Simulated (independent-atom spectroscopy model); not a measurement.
# Electron backscattering and penetration of ZnCu₄Sn₂Se₈

Material: ZnCu₄Sn₂Se₈, density 5.336 g/cm³ (from a DFT-relaxed cell). Monte Carlo simulation with 6000 electron tracks, free-atom Dirac elastic cross sections and the Joy-Luo stopping power; no straggling, secondaries or channelling.

Input settings:

```yaml
task: "sem"
elements: ["Zn", "Cu", "Sn", "Se"]
counts: [1, 4, 2, 8]
density: 5.336   # g/cm^3
beam_energy: [5, 7, 20]   # keV
tilt: 0   # deg
```

Beam tilt 0° from the normal.

```
beam (keV)  backscatter coefficient  mean exit energy / beam energy  depth holding 99 % of tracks (nm)  median deposition depth (nm)  radius holding 90 % of exits (nm)
         5                     0.32                            0.70                                190                            59                                100
         7                     0.34                            0.71                                330                            99                                170
        20                     0.34                            0.71                               1800                           540                               1000
```

Run: 1.2 s of CPU time on 1 thread of Intel(R) Xeon(R) Processor @ 2.60GHz (shared host), peak memory 0.87 GiB.
